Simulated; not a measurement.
Input:

Input:
```yaml
crystal:
  lattice:
    - [0.0, 2.701047948, 2.701047948]
    - [2.701047948, 0.0, 2.701047948]
    - [2.701047948, 2.701047948, 0.0]
  atoms:
    - { symbol: Si, position: [0.5, 0.5, 0.5] }
    - { symbol: Si, position: [0.75, 0.75, 0.75] }
kpoints:
  mp_grid: { grid: [9, 9, 9] }
  band_path:
    path:
      - [[0.0, 0.0, 0.0], [0.5, 0.0, 0.5], [0.625, 0.25, 0.625]]  # Γ-X-U
      - [[0.375, 0.375, 0.75], [0.0, 0.0, 0.0], [0.5, 0.5, 0.5], [0.5, 0.25, 0.75], [0.5, 0.0, 0.5]]  # K-Γ-L-W-X
      - [VBM, CBM]
    npoints: 18
basis: { xc_grid: 2 }
hamiltonian:
  xc: lda
  pseudopotentials: { kind: paw }
scf:
  n_extra_bands: 8
  convergence: { dr2_threshold: 0.0000000001 }
  occupations: { method: fixed }
checkpoint: { write: static.run }
output:
  forces: true
  stress: true
  eigenvalues: true
  cutoff_correction: 700 eV
  dos:
    e_range: [-15.0, 12.0]
    de: 0.05
    nscf_kmesh: { grid: [13, 13, 13] }
    projected: { site_lists: { cell: [Si] } }
```

Output (shortened):

```
Pseudopotential: Si, paw, valence charge 4
Functional definition: SPW92
Crystal: 2 atoms, lattice volume = 39.412 Å³
Basis set: ecut = 420 eV, 749 PW (Γ), exchange–correlation on 54×54×54 points (8 copies of the dense FFT grid, shifted against one another)
Bands: 12, of which v1, the nominal top of the filled ones, is band 4 counted from 1 (3 counted from 0)
Symmetry: 48 space group operations
Space group: Fd-3m (ITA 227), of the structure as read, at distance tolerance 3.4e-5 Å
k-points: 35 of 729
SCF iter   1: F=—  HF=-1217.295832 eV  |F-HF|=—  |Δ(HF+E_count)|=         —  Δρ=4.20e-3  dr2=4.09e-3  ethr=1.77e-3  ⟨swp⟩=4.3  Hψ=2439  notcnv=0  defer=200
preconditioner: auto → none
SCF iter   2: F=—  HF=-1217.295030 eV  |F-HF|=—  |Δ(HF+E_count)|=   8.03e-4  Δρ=1.94e-3  dr2=8.58e-4  ethr=5.11e-5  ⟨swp⟩=1.6  Hψ=736  notcnv=0  defer=202
SCF iter   3: F=—  HF=-1217.294855 eV  |F-HF|=—  |Δ(HF+E_count)|=   1.74e-4  Δρ=1.25e-4  dr2=8.99e-6  ethr=1.07e-5  ⟨swp⟩=3.0  Hψ=517  notcnv=0  defer=204
SCF iter   4: F=—  HF=-1217.294851 eV  |F-HF|=—  |Δ(HF+E_count)|=   3.56e-6  Δρ=1.75e-5  dr2=6.26e-8  ethr=1.12e-7  ⟨swp⟩=2.1  Hψ=456  notcnv=0  defer=145
SCF iter   5: F=—  HF=-1217.294850 eV  |F-HF|=—  |Δ(HF+E_count)|=   1.27e-6  Δρ=1.48e-6  dr2=6.17e-10  ethr=7.83e-10  ⟨swp⟩=1.2  Hψ=331  notcnv=0  defer=114
SCF iter   6: F=-1217.294850 eV  HF=-1217.294850 eV  |F-HF|=2.77e-11  |Δ(HF+E_count)|=  1.00e-11  Δρ=3.90e-7  dr2=5.47e-11  ethr=1.25e-12  ⟨swp⟩=10.2  Hψ=2871  notcnv=0
SCF 1 converged in 6 iterations: F = -1217.294850 eV  dr2 = 5.47e-11
NSCF: frozen V_eff on 16 k-points
NSCF: frozen V_eff on 16 k-points
NSCF: frozen V_eff on 16 k-points
NSCF: frozen V_eff on 13 k-points
NSCF: frozen V_eff on 3 k-points
NSCF: frozen V_eff on 13 k-points
NSCF: frozen V_eff on 11 k-points
NSCF: frozen V_eff on 7 k-points
NSCF: frozen V_eff on 10 k-points
NSCF: frozen V_eff on 9 k-points
NSCF: frozen V_eff on 2 k-points
NSCF: frozen V_eff on 11 k-points
NSCF: frozen V_eff on 4 k-points
NSCF: frozen V_eff on 6 k-points
NSCF: frozen V_eff on 4 k-points
NSCF: frozen V_eff on 6 k-points
NSCF: frozen V_eff on 4 k-points
NSCF: frozen V_eff on 4 k-points
NSCF: frozen V_eff on 2 k-points
NSCF: frozen V_eff on 129 k-points
NSCF: frozen V_eff on 84 k-points
SCF converged after 6 iterations
Free energy (F): -1217.294850 eV
Harris-Foulkes:  -1217.294850 eV  (|F-HF|=2.77e-11)
Internal energy: -1217.294850 eV  (E = F + TS)
E sigma→0 (E₀):  -1217.294850 eV
Estimated correction to a cutoff of 700 eV: -0.001438 eV
Fermi energy:    6.218604 eV
--- Per-component energies (eV) ---
  E_band       = 8.795416
  E_kinetic    = 81.474141
  E_local      = -55.927104  (includes V_loc(G=0)·N_el)
  E_nonlocal   = 54.264306
  E_hartree    = 14.692867
  E_xc         = -109.859131
  E_vxc        = -94.573788  (∫ρ·V_xc dr)
  E_paw        = -972.366712  (= ΣΔE_a)
  E_vpaw       = -5.827840  (= ΣTr[D̂ρ^β])
  E_aug_tail   = 0.000011  (compensation charges beyond the density's cutoff)
  E_ewald      = -229.741889
  E_core_change = 0.168661  (= ΣΔE_core)
  E_smearing   =  0.000000  (= −TS)
  E_closure    = 0.000000  (closes the sum)
  Σ components = -1217.294850   (vs F -1217.294850, Δ=0.00e0)
  [band-id]    e_kinetic+e_local+e_nonlocal+2·e_hartree+e_vxc+e_vpaw+e_augmentation_tail = 8.795459   (vs E_band 8.795416, Δ=4.31e-5)
--- Forces (eV/Å), atoms counted from 1 ---
  atom   1  Si     0.00000000     0.00000000     0.00000000
  atom   2  Si     0.00000000     0.00000000     0.00000000
  max |Σ_I F_I| component: 3.70e-17 eV/Å
--- Stress (GPa, compression-positive) ---
       -0.002677       0.000000       0.000000
        0.000000      -0.002677       0.000000
        0.000000       0.000000      -0.002677
  P = ⅓ Tr σ = -0.0027 GPa (-0.027 kbar)
--- Band table (eV; the first three rows and the last of 35) ---
  k-point 0: bands = ["-5.8553", "6.2186", "6.2186", "6.2186", "8.7512", "8.7512", "8.7512", "9.5806", "13.9559", "13.9605", "13.9605", "17.3795"]
  k-point 1: bands = ["-5.6916", "4.8558", "5.9765", "5.9765", "8.7253", "9.1061", "9.1061", "10.6854", "13.5212", "13.5212", "14.6266", "16.8629"]
  k-point 2: bands = ["-5.2101", "2.7544", "5.5475", "5.5475", "8.3001", "9.6347", "9.6347", "12.6361", "13.2804", "13.2804", "15.1434", "17.4023"]
  k-point 34: bands = ["-2.0846", "-0.9130", "2.0684", "2.7266", "10.0014", "10.0683", "10.8282", "12.5654", "15.6463", "17.0978", "18.9158", "20.2835"]
```

Cost: roughly 10 core-seconds on shared cores.

The cell was relaxed with LDA under the symmetry of its start.

Potentials: the later of the program's two PAW sets.

The program is a plane-wave DFT code.
